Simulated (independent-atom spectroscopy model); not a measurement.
Electron backscattering and penetration of Nd₃Te₄

Material: Nd₃Te₄, density 7.471 g/cm³ (from a cell in the Crystallography Open Database). Monte Carlo simulation with 6000 electron tracks, free-atom Dirac elastic cross sections and the Joy-Luo stopping power; no straggling, secondaries or channelling.

Beam tilt 60° from the normal.

```tsv
beam (keV)	backscatter coefficient	mean exit energy / beam energy	depth holding 99 % of tracks (nm)	median deposition depth (nm)	radius holding 90 % of exits (nm)
2	0.55	0.75	40	8.6	23
10	0.60	0.81	400	100	230
15	0.61	0.82	760	190	410
```

Run: 0.75 s of CPU time on 1 thread of Intel(R) Xeon(R) Processor @ 2.60GHz (shared host), peak memory 0.87 GiB.
